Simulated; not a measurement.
The relaxed structure here is a generated cell of Sb: the first start was made by placing the elements on the sites of a structure type, and the end was not matched to a known phase here, so it may be hypothetical. Known forms of Sb include space group No. 166.

One stationary structure of Sb. Space group P6₃/mmc (No. 194). These are r2SCAN (plane waves to 500 eV, PAW, scalar-relativistic) values and carry that method's errors.

```cif
data_Sb4
_chemical_formula_sum 'Sb4'
_space_group_name_H-M_alt 'P 1'
_space_group_IT_number 1
_cell_length_a 5.10834
_cell_length_b 5.10834
_cell_length_c 6.08263
_cell_angle_alpha 90.000
_cell_angle_beta 90.000
_cell_angle_gamma 120.000
loop_
_space_group_symop_operation_xyz
  'x, y, z'
loop_
_atom_site_label
_atom_site_type_symbol
_atom_site_fract_x
_atom_site_fract_y
_atom_site_fract_z
_atom_site_occupancy
Sb1 Sb 0.00000 0.00000 0.25000 1
Sb2 Sb 0.00000 0.00000 0.75000 1
Sb3 Sb 0.33333 0.66667 0.25000 1
Sb4 Sb 0.66667 0.33333 0.75000 1
```

```json
{
 "volume_per_atom": "34.37 Å³",
 "band_gap": "no gap (metallic)",
 "Density of states at the Fermi level": "about 0.67 states/eV/atom (0.05 eV Fermi–Dirac broadening, 11×11×8 k-mesh)",
 "shortest_distances": "Sb–Sb 2.95 Å",
 "k-mesh": "11×11×8"
}
```

Band energies at high-symmetry points (eV from the Fermi level; labels of this space group; no spin-orbit coupling), from −5 eV up to 1.2 eV:

```json
[
 {"point": "Γ", "energies": "-3.48 -3.48 -2.43 -2.43 0.02 1.12 1.14 1.14"},
 {"point": "M", "energies": "-4.52 -4.38 -2.60 -1.61 -1.59 -1.07 0.14"},
 {"point": "K", "energies": "-4.26 -4.15 -4.15 -1.06 -1.06 0.23 0.95 0.95"},
 {"point": "A", "energies": "-2.91 -2.91 -2.91 -2.91 -1.65 -1.65 1.06 1.06 1.06 1.06"},
 {"point": "L", "energies": "-3.72 -3.72 -2.38 -2.38 -0.51 -0.51"},
 {"point": "H", "energies": "-4.64 -4.64 -0.32 -0.32 -0.15 -0.15 0.84 0.84"}
]
```

No spin polarisation in the result.

The run could not lower the symmetry of its start; a shaken copy of this end point relaxes with r2SCAN to R-3m (No. 166), 0.42 eV/atom lower.
